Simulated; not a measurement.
BeO (P6_3mc), relaxed and computed with several functionals (plane waves, PAW).

| functional | a (Å) | c (Å) | V (Å³/atom) | gap (eV) | B₀ by P(V) fit (GPa) |
|---|---|---|---|---|---|
| HSE06 | 2.682 | 8.734 | 6.80 | 9.61 | 228 |
| LDA | 2.661 | 8.670 | 6.65 | 7.68 | 232 |
| r²SCAN | 2.687 | 8.753 | 6.84 | 8.53 | 225 |
| PBE | 2.709 | 8.823 | 7.01 | 7.42 | 209 |

Not the usual ambient phase: BeO, P6_3mc (Be on 2a, Be on 2b, O on 2a, O on 2b). All cells were relaxed under the symmetry of their starts (and spin orders); stability against distortions was not tested throughout.

Potentials: the later of the program's two PAW sets.

The program is a plane-wave DFT code.
